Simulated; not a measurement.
Cs (fcc (Cu type), space group No. 225) at seven volumes, the unnamed program at the PBE level (PAW), scaled uniformly. One row is withheld.

```tsv
V (Å³/atom)	P (GPa)
106.304	0.22
109.808	0.13
113.313	0.06
116.818	0.00
120.322	?
123.827	-0.10
127.331	-0.14
```

Task: Fit the shown pressures and predict the withheld one.

Result: P = (3/2)B₀(x^(7/2) − x^(5/2))[1 + (3/4)(B′ − 4)(x − 1)] with x = (V₀/V)^(2/3). Least squares on the six rows gives V₀ = 116.697 Å³/atom, B₀ = 1.9 GPa, B′ = 4.25. At V = 120.322, x = 0.9798 and P = -0.05 GPa. The run itself gave -0.05 GPa.

Space group Fm-3m (fcc (Cu type)). A made-up cell: these elements were put on the sites of a structure type; the Crystallography Open Database files this formula in space group No. 225, but the cells were not matched. It is not the phase usual at ambient conditions (space group No. 229). The PBE relaxation kept the symmetry of its start; whether a distortion lowers the energy is not shown. Spin–orbit coupling is left out wherever it is not named.

Potentials: the later of the program's two PAW sets.
